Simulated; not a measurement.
Task: Monolayer Mo$_{2}$CH$_{2}$O$_{2}$ (M2XT2 MXene (hcp sites)-type, P-3m1 in the vacuum cell, 7 atoms) is relaxed with r²SCAN+D4 in a plane-wave PAW code. What in-plane lattice and thickness result?

Result: a = 2.955 Å; 7.28 Å between the outermost nuclei.

Electronic character: metallic. Work function: 1.97 eV. Gap with spin–orbit coupling: none. Bader charges: H +0.515, O -1.23, Mo +1.42, C -1.41 e.

The layer was typed in or built on a layer type; whether it exists free-standing was not checked. Symmetry was held in the r²SCAN+D4 relaxation; its stability against distortions is not shown here. No spin polarisation was allowed. No Hubbard U is applied. Spin–orbit coupling is left out wherever it is not named.

Potentials: the later of the program's two PAW sets.
